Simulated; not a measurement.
## GaPtC₆N₆ and its competing phases

Method: DFT PBE, scalar-relativistic, plane waves, PAW. All cells share a 420 eV cutoff and Γ-centred k meshes spaced at most about 0.3 Å⁻¹ (about 0.25 or finer for metals, 2π included). Spin is collinear in cells that carry moments; the others ran without spin or lost their moments.

Energies over the elements count from the elements' standard structures at the same level (N₂ as a molecule), with no fitted energy shifts.

All energies are static (0 K, no zero-point motion). Spin–orbit coupling, which can matter for Pt, is left out. The reference form of C is held partly by dispersion forces, which this level lacks. Another magnetic order may lie lower.

The competitors are the elements and 12 reference phases of this chemical system (from databases or known types, among them C2N3, C3N4, CN, Ga2Pt, Ga3Pt2, Ga3Pt5, Ga5Pt, Ga7Pt3), relaxed at the same level; other known phases may be missing.

The candidate was reached from: cyanide-bridged rock-salt net of two metals, 0 guest cations a cell.

```xyz
14
Lattice="0.0000 5.3112 5.3112 5.3112 0.0000 5.3112 5.3112 5.3112 0.0000" Properties=species:S:1:pos:R:3 pbc="T T T"
Ga    5.3112    5.3112    5.3112
C     2.1040    5.3112    5.3112
C     5.3112    2.1040    5.3112
C     5.3112    5.3112    2.1040
C     8.5183    5.3112    5.3112
C     5.3112    8.5183    5.3112
C     5.3112    5.3112    8.5183
Pt    0.0000    0.0000    0.0000
N     3.2674    5.3112    5.3112
N     5.3112    3.2674    5.3112
N     5.3112    5.3112    3.2674
N     7.3549    5.3112    5.3112
N     5.3112    7.3549    5.3112
N     5.3112    5.3112    7.3549
```

Task: Into what would it decompose?

Result: Its formation energy is 0.427 eV/atom. The lowest competing mixture at this composition is this:

```
 phase      space group             source  share of atoms  ΔE_f (eV/atom)
     C                -            element          0.4286         -0.0002
N₂ gas                -            element          0.4286           0.000
  GaPt  P2_13 (No. 198)  Materials Project          0.1429          -0.622
```

The lowest database cell of C (-0.0002) lies slightly below the reference, hence the non-zero entry.

The mixture lies at -0.089 eV/atom, and the candidate lies 0.52 eV/atom above it. The candidate matches no cell in the subsets of the Crystallography Open Database and the Materials Project at hand. Such a cell could exist only far from equilibrium. It carries parallel moments up to 0.4 μB.
